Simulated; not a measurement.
Li2Te:
```yaml
crystal:
  lattice:
    - [0.00000, 3.22216, 3.22216]
    - [3.22216, 0.00000, 3.22216]
    - [3.22216, 3.22216, 0.00000]
  atoms:
    - { symbol: Li, position: [0.25000, 0.25000, 0.25000] }
    - { symbol: Li, position: [0.75000, 0.75000, 0.75000] }
    - { symbol: Te, position: [0.00000, 0.00000, 0.00000] }
```

Relaxed with PBEsol. Special points in fractions of this cell's reciprocal vectors: Γ (0.000, 0.000, 0.000); X (0.500, 0.000, 0.500); U (0.625, 0.250, 0.625); K (0.375, 0.375, 0.750); L (0.500, 0.500, 0.500); W (0.500, 0.250, 0.750).

Task: List the band energies nearest the valence-band maximum at these points for the unnamed program at the PBEsol with spin–orbit coupling level (PAW).

Result: In eV from the valence-band maximum; about four levels below and three above (degenerate sets whole), none deeper than 8.9 eV; points with the same levels are listed once.

```json
[
 {"k": "Γ", "below": "0.00 0.00 0.00 0.00", "above": "2.87 2.87 4.12 4.12 4.12 4.12"},
 {"k": "X", "below": "-1.94 -1.94 -1.61 -1.61", "above": "2.07 2.07 4.28 4.28"},
 {"k": "U", "below": "-2.35 -2.35 -1.49 -1.49", "above": "3.04 3.04 5.48 5.48"},
 {"k": "L", "below": "-1.10 -1.10 -0.62 -0.62", "above": "3.89 3.89 4.44 4.44"},
 {"k": "W", "below": "-2.18 -2.18 -2.01 -2.01", "above": "4.18 4.18 5.14 5.14"}
]
```

Space group Fm-3m (anti-fluorite). The PBEsol relaxation kept the symmetry of its start; of distortions, only those at the zone centre were tested.

Potentials: the later of the program's two PAW sets.
